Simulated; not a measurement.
FeNi$_{3}$:
```yaml
crystal:
  lattice:
    - [3.48884, 0.00000, 0.00000]
    - [0.00000, 3.48884, 0.00000]
    - [0.00000, 0.00000, 3.48884]
  atoms:
    - { symbol: Fe, position: [0.00000, 0.00000, 0.00000] }
    - { symbol: Ni, position: [0.00000, 0.50000, 0.50000] }
    - { symbol: Ni, position: [0.50000, 0.00000, 0.50000] }
    - { symbol: Ni, position: [0.50000, 0.50000, 0.00000] }
```

Relaxed with PBEsol. The run started spin-polarised and ended ferromagnetic. Special points in fractions of this cell's reciprocal vectors: Γ (0.000, 0.000, 0.000); X (0.000, 0.500, 0.000); M (0.500, 0.500, 0.000); R (0.500, 0.500, 0.500).

Q: List the band energies nearest the Fermi level at these points for DFT-PBEsol with PAW potentials.

A: In eV from the Fermi level; about four levels below and three above (degenerate sets whole), none deeper than 8.9 eV; … stands for higher levels left out; points with the same levels are listed once.

```
k                                  below                above
---  -----------------------------------  -------------------
Γ ↑  -0.63 -0.63 -0.63 -0.60 -0.60 -0.60       2.14 2.14 2.14
X ↑              -1.38 -1.08 -0.62 -0.60  7.68 7.68 7.70 7.70
M ↑              -1.72 -1.72 -1.58 -1.55       0.80 0.80 0.89
R ↑              -0.71 -0.71 -0.71 -0.62                    …
Γ ↓        -1.74 -1.74 -1.74 -0.59 -0.59  0.01 0.30 0.30 0.30
X ↓              -0.91 -0.40 -0.15 -0.15       0.30 0.48 0.63
M ↓        -1.29 -1.29 -1.29 -0.85 -0.74       0.17 0.17 0.35
R ↓              -0.70 -0.60 -0.60 -0.60       0.07 0.07 0.07
```

Space group Pm-3m (Cu3Au type). The cell was relaxed with PBEsol under the symmetry of its start. Spin order of the final state: ferromagnetic, chosen from 5 collinear starts compared on coarse meshes (ties went to the first, and starts can fall back to one state), not a proven ground state. Textbook magnetic order: ferromagnetic.

Potentials: the later of the program's two PAW sets.
